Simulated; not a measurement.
Here is the system:

SiO₂:
Space group P4₂/nmc, origin choice 1 (No. 137); a = b = 2.8256 Å, c = 8.1923 Å, α = β = γ = 90.00°

| atom | site | symmetry | x | y | z |
|---|---|---|---|---|---|
| Si | 2a | -4m2 | 0.0000 | 0.0000 | 0.0000 |
| O | 4d | 2mm. | 0.0000 | 0.5000 | 0.1020 |

This is the r²SCAN-relaxed structure.

Q: All from r²SCAN (plane waves, PAW), unless another level is named. Estimate the Bader charges.

A: Si +3.33, O -1.66 e.

Space group P4_2/nmc. A made-up cell: these elements were put on the sites of a structure type; neither database checked (COD, Materials Project) lists it. It is not the phase usual at ambient conditions (space group No. 92, 152, 154). The cell was relaxed with r²SCAN under the symmetry of its start; its stability against distortions is not shown here.

Potentials: the earlier of the program's two PAW sets. The files were generated under PBE; for other functionals the program regenerates the frozen cores, and for LDA and PBEsol the local potential too.
